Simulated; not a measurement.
Al2Au (MoSi2 or CaC2 type), relaxed with PBEsol (plane waves, PAW): a = b = 3.616 Å, c = 7.664 Å, α = β = γ = 90.00°.

| Property | Result |
|---|---|
| ΔH_f (eV/atom) | -0.21 |
| B₀ by P(V) fit (GPa) | 101 |

### Question
The same phase is relaxed and computed with PBE in the same code. What are the cell and these values now?

### Answer
a = b = 3.6681 Å, c = 7.7161 Å, α = β = γ = 90.00°.

- ΔH_f (eV/atom) = -0.20
- B₀ by P(V) fit (GPa) = 88.0

Constructed cells (a structure type filled with these elements, in neither database checked): Al2Au, MoSi2 or CaC2 type. All cells were relaxed under the symmetry of their starts (and spin orders); stability against distortions was not tested throughout. Spin–orbit coupling is left out wherever it is not named.

Potentials: the earlier of the program's two PAW sets. The files were generated under PBE; for other functionals the program regenerates the frozen cores, and for LDA and PBEsol the local potential too.

The program is a plane-wave DFT code.

Formation energies count from the lowest solids of the elements computed at the same level, not from gases.
